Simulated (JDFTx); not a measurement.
An input for JDFTx (a modified build) (Na(0001), linear PCM (GLSSA13), water, 1 M KCl; bohr, hartree) and the course of its log:

```
lattice \
  6.9707654147 3.4853827073 0.0000000000 \
  0.0000000000 6.0368599482 0.0000000000 \
  0.0000000000 0.0000000000 47.9990435655
coords-type Lattice
ion Na 0.6666666668 0.6666666668 -0.1851138780 0
ion Na 0.0000000002 0.0000000002 -0.0617046260 0
ion Na 0.6666666668 0.6666666668 0.0617046260 0
ion Na 0.0000000002 0.0000000002 0.1851138780 0
ion-species pseudo/na_pbe_v1.5.upf
elec-cutoff 20 100
elec-ex-corr gga-PBE
coulomb-interaction Slab 001
coulomb-truncation-embed 0 0 0
kpoint-folding 6 6 1
elec-smearing Fermi 0.01
elec-n-bands 28
electronic-scf nIterations 100 energyDiffThreshold 1e-08
fluid LinearPCM
pcm-variant GLSSA13
fluid-solvent H2O
fluid-cation K+ 1
fluid-anion Cl- 1
fluid-minimize nIterations 400 knormThreshold 1e-11
wavefunction read vac.wfns
elec-initial-eigenvals vac.eigenvals
dump-name f0.$VAR
dump End State Ecomponents EigStats BandEigs Forces ElecDensity IonicPositions Fillings Kpoints Dtot FluidDebug BoundCharge FluidDensity
```

```
[one cycle in 5 is shown, and the last three; fluid-solver lines are left out]
	FillingsUpdate:  mu: -0.083311909  nElectrons: 36.000000
SCF: Cycle:  0   F: -190.691102259630014   dF: -1.062e-03   |Residual|: 3.200e-03   |deigs|: 1.038e-03
	FillingsUpdate:  mu: -0.062148200  nElectrons: 36.000000
SCF: Cycle:  5   F: -190.691511014607158   dF: +6.546e-04   |Residual|: 3.166e-03   |deigs|: 1.137e-02
	FillingsUpdate:  mu: -0.055261343  nElectrons: 36.000000
SCF: Cycle: 10   F: -190.685684806526126   dF: -3.486e-03   |Residual|: 8.726e-03   |deigs|: 3.539e-03
	FillingsUpdate:  mu: -0.077004207  nElectrons: 36.000000
SCF: Cycle: 15   F: -190.691383341682155   dF: +7.744e-04   |Residual|: 2.608e-03   |deigs|: 3.865e-03
	FillingsUpdate:  mu: -0.065248863  nElectrons: 36.000000
SCF: Cycle: 20   F: -190.692851961953608   dF: -1.555e-04   |Residual|: 1.653e-03   |deigs|: 3.641e-03
	FillingsUpdate:  mu: -0.062854436  nElectrons: 36.000000
SCF: Cycle: 25   F: -190.693708494522809   dF: -5.991e-03   |Residual|: 2.284e-03   |deigs|: 5.494e-03
	FillingsUpdate:  mu: -0.063094293  nElectrons: 36.000000
SCF: Cycle: 30   F: -190.693126013547726   dF: +8.924e-05   |Residual|: 1.998e-03   |deigs|: 2.955e-03
	FillingsUpdate:  mu: -0.063201556  nElectrons: 36.000000
SCF: Cycle: 35   F: -190.693277747241325   dF: -1.749e-04   |Residual|: 1.719e-03   |deigs|: 1.935e-03
	FillingsUpdate:  mu: -0.063162233  nElectrons: 36.000000
SCF: Cycle: 40   F: -190.693150693684998   dF: -7.485e-05   |Residual|: 1.200e-03   |deigs|: 1.107e-03
	FillingsUpdate:  mu: -0.063334993  nElectrons: 36.000000
SCF: Cycle: 45   F: -190.692937531637426   dF: +3.152e-04   |Residual|: 1.335e-03   |deigs|: 2.171e-03
	FillingsUpdate:  mu: -0.059099269  nElectrons: 36.000000
SCF: Cycle: 50   F: -190.690239508688563   dF: +2.569e-03   |Residual|: 4.329e-03   |deigs|: 5.750e-03
	FillingsUpdate:  mu: -0.057804057  nElectrons: 36.000000
SCF: Cycle: 55   F: -190.689052884441139   dF: -1.782e-03   |Residual|: 5.395e-03   |deigs|: 1.796e-03
	FillingsUpdate:  mu: -0.058058534  nElectrons: 36.000000
SCF: Cycle: 60   F: -190.688151638795318   dF: +4.300e-03   |Residual|: 5.760e-03   |deigs|: 5.920e-03
	FillingsUpdate:  mu: -0.055391770  nElectrons: 36.000000
SCF: Cycle: 65   F: -190.687319596976721   dF: +8.519e-05   |Residual|: 6.312e-03   |deigs|: 1.753e-04
	FillingsUpdate:  mu: -0.062834759  nElectrons: 36.000000
SCF: Cycle: 70   F: -190.693366168162726   dF: -5.409e-04   |Residual|: 1.903e-03   |deigs|: 3.682e-03
	FillingsUpdate:  mu: -0.062138142  nElectrons: 36.000000
SCF: Cycle: 75   F: -190.692931789346574   dF: -1.021e-04   |Residual|: 1.647e-03   |deigs|: 7.780e-04
	FillingsUpdate:  mu: -0.061814294  nElectrons: 36.000000
SCF: Cycle: 80   F: -190.692963647779550   dF: -4.833e-04   |Residual|: 1.815e-03   |deigs|: 1.547e-03
	FillingsUpdate:  mu: -0.062662572  nElectrons: 36.000000
SCF: Cycle: 85   F: -190.693288381577474   dF: -4.659e-05   |Residual|: 1.420e-03   |deigs|: 2.307e-03
	FillingsUpdate:  mu: -0.062847829  nElectrons: 36.000000
SCF: Cycle: 90   F: -190.693133628992854   dF: -9.844e-05   |Residual|: 1.252e-03   |deigs|: 8.086e-04
	FillingsUpdate:  mu: -0.063271235  nElectrons: 36.000000
SCF: Cycle: 95   F: -190.693310016553454   dF: -6.527e-06   |Residual|: 1.306e-03   |deigs|: 3.778e-04
	FillingsUpdate:  mu: -0.063265133  nElectrons: 36.000000
SCF: Cycle: 97   F: -190.693333698617494   dF: +4.747e-05   |Residual|: 1.342e-03   |deigs|: 4.738e-04
	FillingsUpdate:  mu: -0.063041614  nElectrons: 36.000000
SCF: Cycle: 98   F: -190.692674793702992   dF: +6.589e-04   |Residual|: 1.647e-03   |deigs|: 5.169e-03
	FillingsUpdate:  mu: -0.062211653  nElectrons: 36.000000
SCF: Cycle: 99   F: -190.692557951539328   dF: +1.168e-04   |Residual|: 1.782e-03   |deigs|: 1.307e-03
SCF: None of the convergence criteria satisfied after 100 iterations.
IonicMinimize: Iter:   0  F: -190.692557951539328  |grad|_K:  0.000e+00
IonicMinimize: Converged (|grad|_K<1.000000e-04).
```

This run gave no converged result. The electronic loop ended without meeting its threshold, so the last energy, levels and forces aren't results.
